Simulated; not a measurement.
The relaxed structure here is a generated cell of GaP: the first start was made by placing the elements on the sites of a structure type, and the end was not matched to a known phase here, so it may be hypothetical. Known forms of GaP include space group No. 216.

One stationary structure of GaP. These are r2SCAN (plane waves to 500 eV, PAW, scalar-relativistic) values and carry that method's errors.

```cif
data_Ga2P2
_chemical_formula_sum 'Ga2 P2'
_space_group_name_H-M_alt 'P 1'
_space_group_IT_number 1
_cell_length_a 3.60047
_cell_length_b 3.60047
_cell_length_c 6.02460
_cell_angle_alpha 90.000
_cell_angle_beta 90.000
_cell_angle_gamma 120.000
loop_
_space_group_symop_operation_xyz
  'x, y, z'
loop_
_atom_site_label
_atom_site_type_symbol
_atom_site_fract_x
_atom_site_fract_y
_atom_site_fract_z
_atom_site_occupancy
Ga1 Ga 0.00000 0.00000 0.00000 1
Ga2 Ga 0.00000 0.00000 0.50000 1
P1 P 0.66667 0.33333 0.25000 1
P2 P 0.33333 0.66667 0.75000 1
```

Problem. Determine the symmetry and give the standard cell with its independent sites.

Solution. Space group P6₃/mmc (No. 194); a = b = 3.600 Å, c = 6.025 Å, α = β = 90.00°, γ = 120.00°

| atom | site | symmetry | x | y | z |
|---|---|---|---|---|---|
| Ga | 2a | -3m. | 0.0000 | 0.0000 | 0.0000 |
| P | 2d | -6m2 | 0.6667 | 0.3333 | 0.2500 |

This is the NiAs type.

Problem. Give the shortest distances between elements (the closest pairs, up to four, under 3.6 Å).

Solution. Ga–P 2.57 Å; Ga–Ga 3.01 Å.

```yaml
volume_per_atom: 16.91 Å³
band_gap: no gap (metallic)
Density of states at the Fermi level: about 0.31 states/eV/atom (0.05 eV Fermi–Dirac broadening, 15×15×8 k-mesh)
```

No spin polarisation in the result.

The run could not lose the symmetry of its start, so the end can be a saddle point.
